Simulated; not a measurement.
Unnamed-code input:

Unnamed-code input:
```yaml
crystal:
  lattice:
    - [11.1498033678, 3.8517503355, 0.0]
    - [-11.1498033678, 3.8517503355, 0.0]
    - [-2.6296497807, 0.0, 7.2282514882]
  atoms:
    - { symbol: Rb, position: [0.8120625377, 0.6871262283, 0.0624366928] }
    - { symbol: Rb, position: [0.1879374623, 0.3128737717, 0.9375633072] }
    - { symbol: Rb, position: [0.6871262283, 0.8120625377, 0.4375633072] }
    - { symbol: Rb, position: [0.3128737717, 0.1879374623, 0.5624366928] }
    - { symbol: Rb, position: [0.436460918, 0.0615097877, 0.187451008] }
    - { symbol: Rb, position: [0.563539082, 0.9384902123, 0.812548992] }
    - { symbol: Rb, position: [0.0615097877, 0.436460918, 0.312548992] }
    - { symbol: Rb, position: [0.9384902123, 0.563539082, 0.687451008] }
kpoints:
  mp_grid: { grid: [6, 6, 6] }
basis: { xc_grid: 2 }
hamiltonian:
  xc: lda
  pseudopotentials: { kind: paw }
scf:
  occupations: { method: gaussian, width: 0.1 }
relax:
  f_tol: 0.01
  max_steps: 60
  cell: { stress_tol: 0.004 }
output: { eigenvalues: true }
```

Output (shortened):

```
Relaxation: its limit of steps is 60 (relax.max_steps)
Pseudopotentials: kind: paw
Pseudopotential: Rb, paw, valence charge 9
Functional definition: SPW92
Crystal: 8 atoms, lattice volume = 620.853 Å³
Basis set: ecut = 420 eV, 12151 PW (Γ), exchange–correlation on 160×160×108 points (8 copies of the dense FFT grid, shifted against one another)
Bands: 44, of which v1, the nominal top of the filled ones, is band 36 counted from 1 (35 counted from 0)
Symmetry: 4 space group operations
Space group: C2/c (ITA 15), of the structure as read, at distance tolerance 8.5e-5 Å
k-points: 68 of 216
PAW frozen core: Rb, regenerated for the run's functional, and the local potential with it
Initial wavefunctions: pseudopotential atomic-orbital guess
Eigensolver: davidson
Functional: x = slater, c = lda
all-band conjugate gradients solve this SCF's bands
the search or the solves at the SCF's close seem to have found levels that the self-consistency loop had missed (the run counts 1) …
SCF 1 converged in 7 iterations: F = -25366.061927 eV  dr2 = 1.16e-8
relax step   1: F+E_penalty+E_count = -25366.06192722 eV  Δ(F+E_penalty+E_count) = +0.000e0 eV  max|allowed force component| = 1.163e-3 eV/Å  Δτ_max = 0.0000 Å  P =  0.000 GPa  Ω = 620.853 Å³  (7 SCF iters, dr2 threshold 1.00e-7 eV, accepted)
density extrapolation: transplant  |δρ|_rms = 3.222e-3 e/Å³  SAD shift = 1.829e-4 e/Å³
Crystal: 8 atoms, lattice volume = 620.842 Å³
Initial density: handed on by an earlier stage of this run
Initial wavefunctions: those handed on with the density
SCF 2 converged in 5 iterations: F = -25366.061938 eV  dr2 = 1.82e-11
relax step   2: F+E_penalty+E_count = -25366.06193832 eV  Δ(F+E_penalty+E_count) = -1.109e-5 eV  max|allowed force component| = 1.093e-3 eV/Å  Δτ_max = 0.0005 Å  P =  0.000 GPa  Ω = 620.842 Å³  energy of the carried Pulay correction = +6.697e-8 eV  (5 SCF …
density extrapolation: transplant  |δρ|_rms = 3.222e-3 e/Å³  SAD shift = 2.547e-3 e/Å³
Crystal: 8 atoms, lattice volume = 620.720 Å³
Basis set: ecut = 420 eV, 12139 PW (Γ), exchange–correlation on 160×160×108 points (8 copies of the dense FFT grid, shifted against one another)
the search or the solves at the SCF's close seem to have found levels that the self-consistency loop had missed (the run counts 2) …
SCF 3 converged in 7 iterations: F = -25366.062012 eV  dr2 = 1.76e-11
relax step   3: F+E_penalty+E_count = -25366.06201188 eV  Δ(F+E_penalty+E_count) = -7.357e-5 eV  max|allowed force component| = 1.308e-4 eV/Å  Δτ_max = 0.0065 Å  P = +0.000 GPa  Ω = 620.720 Å³  energy of the carried Pulay correction = +8.350e-7 eV  (7 SCF …
Crystal: 8 atoms, lattice volume = 620.720 Å³
Initial wavefunctions: pseudopotential atomic-orbital guess (no wavefunctions were taken with the density)
the search or the solves at the SCF's close may have found levels that the self-consistency loop had missed (the run counts none) …
SCF 4 converged in 6 iterations: F = -25366.062011 eV  dr2 = 6.10e-14
relax step   4: F+E_penalty+E_count = -25366.06201085 eV  Δ(F+E_penalty+E_count) = +1.038e-6 eV  max|allowed force component| = 1.309e-4 eV/Å  Δτ_max = 0.0000 Å  P = +0.000 GPa  Ω = 620.720 Å³  stress off target by 2.64e-3 GPa  SCF on the basis re-selected at …
SCF converged after 6 iterations
Stability not checked: this state was not tested for a lower state beside it, because too few of the mixer's solves of this state at the end of the SCF gave a …
Free energy (F): -25366.062011 eV
Harris-Foulkes:  -25366.062011 eV  (|F-HF|=7.28e-12)
Internal energy: -25366.021096 eV  (E = F + TS)
E sigma→0 (E₀):  -25366.041553 eV
Entropy (-TS):   -0.040915 eV (-5.114 meV/atom)
Fermi energy:    2.431227 eV
--- Per-component energies (eV) ---
  E_band       = -910.117382
  E_kinetic    = 1529.472040
  E_local      = -5436.338905  (includes V_loc(G=0)·N_el)
  E_nonlocal   = 1424.458723
  E_hartree    = 1483.642568
  E_xc         = -1020.621518
  E_vxc        = -1075.526724  (∫ρ·V_xc dr)
  E_paw        = -20189.326005  (= ΣΔE_a)
  E_vpaw       = -319.467638  (= ΣTr[D̂ρ^β])
  E_aug_tail   = -0.000013  (compensation charges beyond the density's cutoff)
  E_ewald      = -3159.478061
  E_core_change = 2.170074  (= ΣΔE_core)
  E_smearing   = -0.040915  (= −TS)
  E_closure    =  0.000000  (closes the sum)
  Σ components = -25366.062011   (vs F -25366.062011, Δ=0.00e0)
--- Forces (eV/Å), atoms counted from 1 ---
  atom   1  Rb    -0.00004215     0.00005437    -0.00004388
  atom   2  Rb     0.00004215    -0.00005437     0.00004388
  atom   3  Rb     0.00004215     0.00005437     0.00004388
  atom   4  Rb    -0.00004215    -0.00005437    -0.00004388
  atom   5  Rb    -0.00002749     0.00013087    -0.00003411
  atom   6  Rb     0.00002749    -0.00013087     0.00003411
  atom   7  Rb     0.00002749     0.00013087     0.00003411
  atom   8  Rb    -0.00002749    -0.00013087    -0.00003411
  max |Σ_I F_I| component: 0.0 eV/Å
--- Stress (GPa, compression-positive) ---
        0.001748       0.000000       0.001860
        0.000000       0.000097       0.000000
        0.001860       0.000000      -0.001259
  P = ⅓ Tr σ = 0.0002 GPa (0.002 kbar)
  The stress holds the Pulay correction. Without it, at fixed plane waves, as pw.x and ABINIT print it: P = -0.0008 GPa
  The stress includes an estimate of the error left by incomplete SCF convergence (largest component  0.0000 GPa; it does not cover the PAW one-centre terms).
--- Band table (eV; the first three rows and the last of 68) ---
  k-point 0: bands = ["-26.3645", "-26.3556", "-26.3556", "-26.3552", "-26.3552", "-26.3551", "-26.3551", "-26.3483", "-10.5200", "-10.5200", "-10.5198", "-10.5198", "-10.4994", "-10.4990", "-10.4867", "-10.4694", "-10.4694", "-10.4459", "-10.4459", …
  k-point 1: bands = ["-26.3638", "-26.3566", "-26.3557", "-26.3554", "-26.3549", "-26.3548", "-26.3546", "-26.3488", "-10.5250", "-10.5223", "-10.5120", "-10.5086", "-10.5020", "-10.4922", "-10.4919", "-10.4815", "-10.4790", "-10.4634", "-10.4505", …
  k-point 2: bands = ["-26.3620", "-26.3573", "-26.3570", "-26.3562", "-26.3541", "-26.3539", "-26.3538", "-26.3502", "-10.5234", "-10.5124", "-10.5095", "-10.5087", "-10.5058", "-10.4950", "-10.4928", "-10.4927", "-10.4835", "-10.4626", "-10.4585", …
  k-point 67: bands = ["-26.3596", "-26.3596", "-26.3569", "-26.3569", "-26.3538", "-26.3538", "-26.3521", "-26.3521", "-10.5170", "-10.5170", "-10.5125", "-10.5125", "-10.5056", "-10.5056", "-10.4751", "-10.4751", "-10.4744", "-10.4744", "-10.4701", …
  band table: 44 of 44 bands, residual norms ≤ 1.0e-3 eV
--- Relaxed structure (3 steps of the walk, 3 accepted, 1 SCFs on fresh bases) ---
  F+E_penalty+E_count = -25366.06201085 eV   max|allowed force component| = 1.309e-4 eV/Å   (the final SCF, on the basis selected at the relaxed cell)
to start a new deck from the relaxed geometry:
  cell:  # Å, volume = 620.7200 Å³
    - [11.172329455356705, 3.8456643697921677, -0.012903563255417754]
    - [-11.172329455356705, 3.8456643697921677, 0.012903563255417754]
    - [-2.6433276830339554, 0.0, 7.226601729345417]
  atoms:
    - { symbol: Rb, position: [0.8124573363717138, 0.6874470594601247, 0.06251467581173496] }
    - { symbol: Rb, position: [0.18754266362828623, 0.31255294053987526, 0.9374853241882648] }
    - { symbol: Rb, position: [0.6874470594601247, 0.8124573363717138, 0.43748532418826497] }
    - { symbol: Rb, position: [0.31255294053987526, 0.1875426636282862, 0.5625146758117349] }
    - { symbol: Rb, position: [0.43738864046228426, 0.06238071618808405, 0.18751279444503827] }
    - { symbol: Rb, position: [0.5626113595377157, 0.937619283811916, 0.8124872055549615] }
    - { symbol: Rb, position: [0.062380716188084, 0.4373886404622843, 0.31248720555496157] }
    - { symbol: Rb, position: [0.9376192838119158, 0.5626113595377157, 0.6875127944450383] }
```

Cost: around 7 core-minutes (rough) on shared cores.

Space group I4/mmm (body-centred tetragonal). The first step of the workflow began from a Materials Project structure, measured or hypothetical; the Crystallography Open Database copy checked does not list it. It is not the phase usual at ambient conditions (space group No. 229). The LDA relaxation kept the symmetry of its start; its stability against distortions is not shown here. Point labels and valley counts follow the cell and symmetry of the run, lower than the named group. Spin–orbit coupling is left out wherever it is not named.

Potentials: the later of the program's two PAW sets.

The unnamed code is a plane-wave DFT program.
